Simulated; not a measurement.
SiC (wurtzite), relaxed and computed with several functionals (plane waves, PAW). Much of their spread follows the volume that each gives.

```csv
functional,V (Å³/atom),B₀ by P(V) fit (GPa)
LDA,10.14,231
PBE,10.50,213
r²SCAN,10.34,228
HSE06,10.29,?
```

**Question.** Fit a straight line to ln B₀ against ln V and predict the withheld value.

**Answer.** Least squares on the 3 shown rows: ln B₀ = -2.25 × ln V + (10.664), with a scatter of 1.5 %. For HSE06 this gives 226. The run itself gave 233, a miss of 3.0 % of that. A line with two fitted parameters through three points leaves only one degree of freedom, so the scatter understates its uncertainty, and this miss doesn't show that HSE06 departs from the trend. The functional also changes B₀ by more than its volume alone: r²SCAN too lies above the line.

All cells were relaxed under the symmetry of their starts (and spin orders); stability against distortions was not tested throughout.

Potentials: the earlier of the program's two PAW sets. The files were generated under PBE; for other functionals the program regenerates the frozen cores, and for LDA and PBEsol the local potential too.

The program is a plane-wave DFT code.
